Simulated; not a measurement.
ScSi:
```
CELL_PARAMETERS angstrom
      1.99832    -4.95527     0.00000
      1.99832     4.95527     0.00000
      0.00000     0.00000     3.66591
ATOMIC_POSITIONS crystal
  Sc 0.13915 0.86085 0.75000
  Sc 0.86085 0.13915 0.25000
  Si 0.41860 0.58140 0.75000
  Si 0.58140 0.41860 0.25000
```

Relaxed with PBE. Special points in fractions of this cell's reciprocal vectors: Γ (0.000, 0.000, 0.000); Y (-0.500, 0.500, 0.000); C0 (-0.291, 0.709, 0.000); Σ0 (0.291, 0.291, 0.000); Z (0.000, 0.000, 0.500); A0 (0.291, 0.291, 0.500); E0 (-0.291, 0.709, 0.500); T (-0.500, 0.500, 0.500); S (0.000, 0.500, 0.000); R (0.000, 0.500, 0.500).

**Question.** List the band energies nearest the Fermi level at these points for DFT-PBE with PAW potentials.

**Answer.** In eV from the Fermi level; about four levels below and three above (degenerate sets whole), none deeper than 8.9 eV; points with the same levels are listed once.

| k | below | above |
|---|---|---|
| Γ | -3.22 -2.21 -1.52 -1.12 | 0.07 0.68 1.41 |
| Y | -1.75 -1.70 -0.98 -0.49 | 1.16 1.31 1.75 |
| C0 | -4.94 -2.13 -2.00 -1.88 | 0.46 0.69 1.31 |
| Z | -1.79 -1.79 -1.16 -1.16 | 2.72 2.72 3.03 3.03 |
| A0 | -2.62 -2.62 -0.27 -0.27 | 1.97 1.97 3.15 3.15 |
| T | -1.42 -1.42 -0.05 -0.05 | 1.42 1.42 2.23 2.23 |
| S | -4.49 -3.10 -2.13 -1.60 | 0.29 0.77 1.42 |
| R | -2.57 -2.57 -0.60 -0.60 | 2.39 2.39 3.12 3.12 |

Space group Cmcm. The workflow started from a Materials Project entry (that database holds measured and hypothetical structures alike); the Crystallography Open Database copy checked does not list it. Whether it is the stable phase at ambient conditions was not checked. The PBE relaxation kept the symmetry of its start; of distortions, only those at the zone centre were tested. No spin polarisation was allowed.

Potentials: the later of the program's two PAW sets.
